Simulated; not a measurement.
A geometry of Ti away from equilibrium: step 3 of the relaxation of a relaxed Ti cell displaced along its unstable phonon at q = (½, 0, 0) of its primitive reciprocal cell (144i cm⁻¹), largest move 0.15 Å. The numbers are results of PBE (plane waves to 420 eV, PAW, scalar-relativistic), not measurements. Γ-centred k-mesh 6×12×12 on the run's cell (coarser than for final values), Fermi–Dirac smearing 0.05 eV. The plane waves were selected for a different cell earlier on the path.

```xyz
2
Lattice="5.0804 0.0000 0.0000 0.0000 2.6395 0.0000 0.0000 0.0000 2.6487" Properties=species:S:1:pos:R:3 pbc="T T T"
Ti     1.2701     1.3197     0.7807
Ti     3.8103     1.3197     1.8680
```

Q: What forces act on the atoms (eV/Å)?

A: 
```
atom    Fx    Fy     Fz
----  ----  ----  -----
Ti1   0.00  0.00  -0.66
Ti2   0.00  0.00   0.66
```

The path ends in P6/mmm (No. 191) (AFLOW prototype A_hP1_191_a (A_f, as in Sn)). No spin polarisation in the result.

The run could not lose the symmetry of its start, so the end can be a saddle point.

The end of the path is a generated cell of Ti: the first start was made by placing the elements on the sites of a structure type, and the end was not matched to a known phase here, so it may be hypothetical. Known forms of Ti include space group No. 194.
